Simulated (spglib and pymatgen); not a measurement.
## SrFeO3 in Pm-3m

```cif
data_FeO3Sr
_chemical_formula_sum 'Sr1 Fe1 O3'
_space_group_name_H-M_alt 'Pm-3m'
_space_group_IT_number 221
_space_group_name_Hall '-P 4 2 3'
_cell_length_a 3.82881
_cell_length_b 3.82881
_cell_length_c 3.82881
_cell_angle_alpha 90.000
_cell_angle_beta 90.000
_cell_angle_gamma 90.000
loop_
_atom_site_label
_atom_site_type_symbol
_atom_site_symmetry_multiplicity
_atom_site_Wyckoff_symbol
_atom_site_fract_x
_atom_site_fract_y
_atom_site_fract_z
_atom_site_occupancy
Sr1 Sr 1 a 0.00000 0.00000 0.00000 1
Fe1 Fe 1 b 0.50000 0.50000 0.50000 1
O1 O 3 c 0.00000 0.50000 0.50000 1
```

Q: Do the factor-group analysis of the Γ-point phonons.

A: Point group m-3m, 5 atoms in the primitive cell, 15 modes. Γ = 4T1u + T2u. Acoustic: T1u. IR active: 3T1u. Raman active: none. Silent: T2u. (Labels as in phonopy's character tables, standard setting.)

The structure is the DFT-relaxed one (GGA, GGA+U or r2SCAN) of Materials Project entry mp-510624. Worked out with spglib and pymatgen to 0.01 Å.
